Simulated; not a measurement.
TaSi2:
```yaml
crystal:
  lattice:
    - [4.80651, 0.00000, 0.00000]
    - [-2.40325, 4.16256, 0.00000]
    - [0.00000, 0.00000, 6.59483]
  atoms:
    - { symbol: Ta, position: [0.00000, 0.50000, 0.33333] }
    - { symbol: Ta, position: [0.50000, 0.00000, 0.00000] }
    - { symbol: Ta, position: [0.50000, 0.50000, 0.66667] }
    - { symbol: Si, position: [0.84124, 0.68248, 0.00000] }
    - { symbol: Si, position: [0.15876, 0.84124, 0.66667] }
    - { symbol: Si, position: [0.31752, 0.15876, 0.33333] }
    - { symbol: Si, position: [0.15876, 0.31752, 0.00000] }
    - { symbol: Si, position: [0.84124, 0.15876, 0.66667] }
    - { symbol: Si, position: [0.68248, 0.84124, 0.33333] }
```

Relaxed with PBE. Special points in fractions of this cell's reciprocal vectors: Γ (0.000, 0.000, 0.000); M (0.500, 0.000, 0.000); K (0.333, 0.333, 0.000); A (0.000, 0.000, 0.500); L (0.500, 0.000, 0.500); H (0.333, 0.333, 0.500).

Task: List the band energies nearest the Fermi level at these points for PBE (plane waves, PAW).

Result: In eV from the Fermi level; about four levels below and three above (degenerate sets whole), none deeper than 8.9 eV; points with the same levels are listed once.

| k | below | above |
|---|---|---|
| Γ | -2.47 -2.18 -2.18 -1.51 | 0.72 2.91 2.91 |
| M | -1.09 -0.75 -0.10 -0.08 | 0.84 1.12 1.49 |
| K | -1.94 -1.94 -1.75 -1.72 -1.72 | 0.32 0.32 0.53 |
| A | -2.22 -2.07 -1.81 -1.81 | 1.11 1.11 2.50 2.50 |
| L | -2.04 -2.03 -1.85 -0.70 -0.30 | 1.50 1.89 2.45 |
| H | -0.77 -0.77 -0.17 -0.17 | 0.91 1.53 1.53 |

Space group P6_422. The workflow started from a Materials Project entry (that database holds measured and hypothetical structures alike); the Crystallography Open Database files this formula in space group No. 181, but the cells were not matched. Its standing as an ambient phase is unchecked. Symmetry was held in the PBE relaxation; whether a distortion lowers the energy is not shown. The run is not spin-polarised. Scalar-relativistic: spin–orbit coupling is off unless named, which matters more the heavier the elements.

Potentials: the later of the program's two PAW sets.
